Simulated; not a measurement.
With PBEsol in a plane-wave PAW code, GaN in the tetragonal phase (P4_2/mnm; Ga on 4g, N on 4f) relaxes to a = 5.470 Å, c = 3.183 Å. Its formation energy from the elements is -0.52 eV/atom, with no fitted shifts.

It is gapped at this level: 1.87 eV (smallest direct gap 1.88 eV). The valence maximum lies on the M–Γ line, 89 % of the way from M and the conduction minimum at Γ. HSE06 on the same cell gives 3.18 eV. Gap from PBEsol with spin–orbit coupling: 1.88 eV. The electron mass is 0.18 mₑ (isotropic). The hole mass is 0.42, 1.7, 1.9 mₑ (principal values).

The bulk modulus is 1740 kbar. The relaxed-ion elastic constants in GPa are C11 = 261, C12 = 121, C13 = 117, C33 = 369, C44 = 85.1, C66 = 95.9. The elastic constants imply a Debye temperature near 564 K. Perturbation theory gives ε∞ = 5.73 (xx = yy), 5.70 (zz). Letting the ions move raises it to ε0 = 10.7 (xx = yy), 8.94 (zz). Born charges are Ga +2.63, N -2.63 e. The phonon dispersion is stable (no imaginary branch). Without the LO–TO term the highest mode at Γ lies at 729 cm^-1.

The start of the workflow was typed in or built on a structure type; neither database checked (COD, Materials Project) lists it. It is not the phase usual at ambient conditions (space group No. 186, 216). The PBEsol relaxation kept the symmetry of its start. The references are the lowest solids computed at this level, not always the standard phases (solids in place of the gases). Scalar-relativistic: spin–orbit coupling is off unless named, which matters more the heavier the elements.

Potentials: the earlier of the program's two PAW sets. The files were generated under PBE; for other functionals the program regenerates the frozen cores, and for LDA and PBEsol the local potential too.
